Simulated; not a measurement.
**Cu vacancy in LuAlCu**

All numbers are calculated (r2SCAN, no spin polarisation, no spin-orbit coupling; PAW set soft_2, 500 eV, k-mesh 3×3×3), not measured.

The relaxed host crystal (no gap at this level of theory):

```yaml
crystal:
  lattice:
    - [-2.64835, 2.67993, 3.66023]
    - [2.64835, -2.67993, 3.66023]
    - [2.64835, 2.67993, -3.66023]
  atoms:
    - { symbol: Al, position: [0.00000, 0.50000, 0.50000] }
    - { symbol: Al, position: [0.50000, 0.50000, 0.00000] }
    - { symbol: Cu, position: [0.50000, 0.00000, 0.00000] }
    - { symbol: Cu, position: [0.50000, 0.50000, 0.50000] }
    - { symbol: Lu, position: [0.12663, 0.87663, 0.25000] }
    - { symbol: Lu, position: [0.87337, 0.12337, 0.75000] }
```

Supercell of 24 atoms, rows of the matrix [[1,-1,0],[-1,-1,-2],[1,2,1]] times the cell vectors; Cu vacancy at (0.500, 0.000, 0.000) in fractions of the cell above. Atoms are relaxed at the host's cell, from a start shaken by 0.05 Å near the defect. The cell loses 1 of its 8 Cu, so this is a heavily defective crystal.

Distances from the empty Cu site (Å), by shell of the perfect crystal:

```csv
shell,perfect crystal,"relaxed, charge 0"
4 Al,2.63,2.62
2 Cu,2.65,2.69
2 Lu,3.04,3.03
4 Lu,3.13,3.19
```

```json
{"charge": "0", "gap of the cell on the mesh (eV)": "0.00"}
```

Formation energy of the neutral defect: 1.78 eV, taking atoms from and to the elements' standard states (no corrections for gases), so it belongs to those chemical potentials alone.

Caveats: small supercell, so energies and levels can be off by tenths of an eV; one random start near the defect, so other minima are possible.

Wall times, where recorded: r2SCAN single point (24 atoms), 6.3 s; r2SCAN cell relaxation (6 atoms), 18 s; r2SCAN relaxation (23 atoms), 1.7 min. They ran on 8 threads of AMD EPYC 9R45 (Zen 5). Launch command: `dft run input.yaml --threads 8 --pin off --max-ram 14336MiB --backend cpu --events-out ev --progress --plain --runs-dir out`. The times give a sense of scale, and aren't a controlled comparison. The machines were shared, and the program was a development build.
